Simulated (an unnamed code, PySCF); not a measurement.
Problem. Find candidates with highest occupied level -12 to -7.9 eV (HF/def2-TZVPD, PySCF); atomisation energy 80 to 120 kcal/mol (CCSD(T)/CBS(def2-TZVPP,def2-QZVPP) + [CCSDT(Q) - CCSD(T)]/def2-SVP, the unnamed code).

Solution. This is not unique; one that fits is 

```
substance                 highest occupied level  atomisation energy                                                                                         conditions
------------------------  ----------------------  ------------------  -------------------------------------------------------------------------------------------------
CdI2 (SMILES [I][Cd][I])               -10.13 eV      102.6 kcal/mol  gas phase, geometry r2SCAN-D4/def2-SVP; electronic, to ground-state atoms. No spin-orbit coupling
```

Stability and synthesis are not judged here.
